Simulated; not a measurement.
## Sensitivity of the gradients in MgAu4Se4Cl4O12 to the input

Cell: a computed structure from the Materials Project (it need not be an observed phase), taken as it stands.

```xyz
25
Lattice="4.5677 0.0000 0.0000 -0.7289 9.8346 0.0000 -0.4365 -0.6865 11.2929" Properties=species:S:1:pos:R:3 pbc="T T T"
Mg   -0.1190    5.6562   10.5303
Se    0.2712    8.3103    8.5459
Se    2.9374    7.0426    1.3064
Se    0.4367    2.4281   10.4198
Se    3.1552    1.0396    3.0238
Au    3.8430    4.3637    6.7797
Au    4.4839    0.1953    0.0603
Au   -0.2916    3.9767    2.0501
Au    3.4967    9.4192    5.7713
Cl    2.6701    4.5641    3.5888
Cl    1.5584    4.7073    7.2754
Cl    2.9846    1.5230    6.0804
Cl    0.3108    7.5860    5.4864
O     1.0323   -0.5748   10.0467
O     1.2788    3.5071    0.7971
O    -0.4780    6.8789    9.0222
O     3.5974    1.3619   10.6852
O    -0.4334    3.7803    9.9075
O    -0.3657    8.1450    0.7097
O     1.7965    5.9605   11.1161
O    -0.0401    2.1220    2.8101
O     3.4881    9.1703    7.7823
O    -0.2869    5.8504    1.2532
O     2.9639    0.3201    1.4387
O     3.3908    9.5949    3.7334
```

Atoms are numbered from 1 in the order listed; like atoms form one site, named after its first atom.

Reference run. Method: Kohn–Sham DFT, PBE, plane waves and PAW, scalar-relativistic, 420 eV cutoff, Γ-centred 7×4×3 k-points, Fermi–Dirac smearing 0.05 eV.

Q: The input is changed as follows: `kpoints.mp_grid.grid`: [7, 4, 3] → [1, 1, 1]; `scf.max_iter`: not typed → 80. What happens to V_zz (10²¹ V/m²) and η?

A: 

```tsv
site	atom	V_zz reference	η reference	V_zz changed	η changed
Mg	1	2.00	0.71	2.06	0.46
Se2	2	-31.6	0.29	-31.3	0.28
Se3	3	-30.4	0.13	-27.2	0.14
Au6	6	-13.26	0.38	-66.4	0.04
Au7	7	-9.58	0.36	9.15	0.11
Au8	8	-12.54	0.71	-6.35	0.84
Au9	9	-12.04	0.99	-5.92	0.55
Cl10	10	29.1	0.06	31.9	0.26
Cl11	11	24.3	0.43	10.88	0.38
Cl13	13	27.9	0.07	28.6	0.31
O15	15	13.96	0.97	13.70	0.86
O20	20	13.42	0.06	13.60	0.37
O22	22	-15.28	0.88	-15.87	0.80
O23	23	14.11	0.95	-14.23	1.00
```

The largest change of V_zz along a kept axis is on Au6, from -13.26 to -66.4. Where |V_zz| stays above 0.1 and the axes keep their order, η moves most on Au6, from 0.38 to 0.04. On Au8 V_xx and V_yy change places (or their axes turn by over 50°), so the two values of η hide a larger change. On Cl11, O23, Au9, Au7 the largest principal value lies along another axis in the second run, so the two V_zz can't be compared directly. The table leaves out 11 of the 25 sites, with |V_zz| up to 32.87; their tensors move by 5.53 at most along any direction. The statements above cover all sites. At these positions the changed run has forces up to 1.6 eV/Å, so its atoms aren't at their own equilibrium. SCF iterations: 12 and 12. The changed input holds the Γ point alone as its k-mesh, so its numbers aren't properties of the crystal.

On the reference run: The largest force is 0.3 eV/Å, so the atoms aren't at the calculated equilibrium and relaxing them would move these values. Spin–orbit coupling is left out, which by the program's warning shifts gradients at and beside heavy atoms such as Au by some per cent, and by up to a factor of two.

Cost: of two timed runs behind this (inputs of 25 atoms), the shorter took 22 s of wall time and the longer 9.9 min, on 2 threads of Intel Xeon at 2.5 GHz (Skylake/Cascade Lake). Launch command: `dft run input.yaml --threads 2 --pin off --max-ram 5120MiB --backend cpu --events-out ev --progress --plain --runs-dir out`. The hosts were shared, and the program was a development build.
